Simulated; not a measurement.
Mg2Si in space group Pn-3m (No. 224; Mg on 4c, Si on 2a) under volume change, DFT-PBE with PAW potentials, scaled uniformly.

```
V (Å³/atom)  E − E(relaxed) (meV/atom)  P (GPa)  gap on the k-mesh (eV)
-----------  -------------------------  -------  ----------------------
29.934                            26.2     3.07                    0.45
30.921                               ?        ?                       ?
31.908                             2.6     0.87                    0.36
32.895                             0.0     0.00                    0.31
33.882                               ?        ?                       ?
34.869                             9.1    -1.41                    0.21
35.855                            19.6    -1.97                    0.16
```

**Question.** What belongs in the gaps?

**Answer.** 
- 30.921, E − E(relaxed) (meV/atom): 11.0
- 30.921, P (GPa): 1.89
- 30.921, gap on the k-mesh (eV): 0.41
- 33.882, E − E(relaxed) (meV/atom): 2.4
- 33.882, P (GPa): -0.76
- 33.882, gap on the k-mesh (eV): 0.25

**Question.** What does a third-order Birch–Murnaghan fit give for V₀, B₀ and B′?

**Answer.** V₀ = 32.89 Å³/atom, B₀ = 27.1 GPa, B′ = 3.9.

**Question.** How does the gap respond to pressure near equilibrium?

**Answer.** dE_g/d ln V ≈ -1.7 eV, so dE_g/dP = −(dE_g/d ln V)/B₀ ≈ 61 meV/GPa (for the gap sampled on this mesh).

The cell is a constructed one: a structure type filled with these elements; neither database checked (COD, Materials Project) lists it. It is not the phase usual at ambient conditions (space group No. 225). The cell was relaxed with PBE under the symmetry of its start; its stability against distortions is not shown here.

Potentials: the later of the program's two PAW sets.
